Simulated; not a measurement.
EuGe3Pd:
```xyz
5
Lattice="-2.2307 2.2307 5.0468 2.2307 -2.2307 5.0468 2.2307 2.2307 -5.0468" Properties=species:S:1:pos:R:3 pbc="T T T"
Eu     0.0000     0.0000     0.0066
Ge     2.2307     0.0000     2.6115
Ge     0.0000     2.2307     2.6115
Ge     0.0000     0.0000     4.0952
Pd     0.0000     0.0000     6.5524
```
The run started spin-polarised and ended ferromagnetic.

Relaxed with r²SCAN.

### Question
Which orbitals make up the states near the Fermi level in r²SCAN (plane waves, PAW)?

### Answer
Within 0.5 eV of the Fermi level: Eu 4f 80 %, Ge 4p 11 %. Projections are on Löwdin-orthogonalised atomic valence shells; empty p or d shells of many metals are not among them.

### Question
Tabulate the density of states.

### Answer
States/eV per cell of 5 atoms, in 0.25 eV bins, energy from the Fermi level.

```csv
E (eV),total,Ge 4p,Pd 4d,Eu 4f
-7.85,1.89,0.32,0.25,0.01
-7.60,1.91,0.31,0.29,0.01
-7.35,1.59,0.27,0.24,0.01
-7.10,0.64,0.10,0.10,0.00
-6.85,0.00,0.00,0.00,0.00
-6.60,0.00,0.00,0.00,0.00
-6.35,0.00,0.00,0.00,0.00
-6.10,0.00,0.00,0.00,0.00
-5.85,0.09,0.06,0.02,0.00
-5.60,0.78,0.47,0.21,0.00
-5.35,2.61,1.33,1.05,0.01
-5.10,5.28,2.14,2.73,0.01
-4.85,4.76,1.51,2.98,0.01
-4.60,5.84,1.57,3.96,0.01
-4.35,4.61,0.97,3.40,0.01
-4.10,4.29,0.84,3.16,0.01
-3.85,6.40,0.97,4.98,0.01
-3.60,3.47,0.72,2.39,0.01
-3.35,4.39,1.29,2.51,0.02
-3.10,3.34,1.16,1.67,0.02
-2.85,3.25,1.47,1.32,0.02
-2.60,2.51,1.33,0.75,0.02
-2.35,2.60,1.38,0.66,0.03
-2.10,2.76,1.40,0.71,0.04
-1.85,2.44,1.25,0.50,0.05
-1.60,2.53,1.31,0.44,0.08
-1.35,2.62,1.37,0.39,0.13
-1.10,2.46,1.25,0.32,0.22
-0.85,2.18,0.97,0.24,0.46
-0.60,4.00,0.88,0.23,2.43
-0.35,24.36,0.81,0.24,22.77
-0.10,2.58,0.88,0.19,1.03
0.15,1.91,0.94,0.19,0.29
0.40,1.57,0.83,0.15,0.16
0.65,1.00,0.56,0.08,0.05
0.90,0.85,0.46,0.07,0.03
1.15,1.15,0.57,0.09,0.02
1.40,2.05,0.89,0.20,0.03
1.65,2.88,1.12,0.24,0.03
1.90,2.82,1.07,0.19,0.03
2.15,2.65,0.98,0.15,0.03
2.40,2.81,1.09,0.15,0.03
2.65,3.35,1.33,0.16,0.04
2.90,3.73,1.55,0.16,0.06
3.15,3.64,1.51,0.12,0.07
3.40,3.39,1.36,0.09,0.07
3.65,3.14,1.19,0.07,0.08
3.90,3.27,1.15,0.07,0.10
4.15,3.40,0.99,0.06,0.10
4.40,3.23,0.90,0.06,0.13
4.65,3.13,0.84,0.05,0.20
4.90,3.87,1.00,0.05,0.36
```

Space group I4mm. The workflow started from a Materials Project entry (that database holds measured and hypothetical structures alike); the Crystallography Open Database copy checked does not list it. Whether it is the stable phase at ambient conditions was not checked. The cell was relaxed with r²SCAN under the symmetry of its start; whether a distortion lowers the energy is not shown. Magnetic state: ferromagnetic, the only order run, not a proven ground state. Caveat: open 4f shells can settle in a state that is not the lowest. Other orbital occupations within this spin state were not tried. No Hubbard U is applied. Scalar-relativistic: spin–orbit coupling is off unless named, which matters more the heavier the elements.

Potentials: the later of the program's two PAW sets.
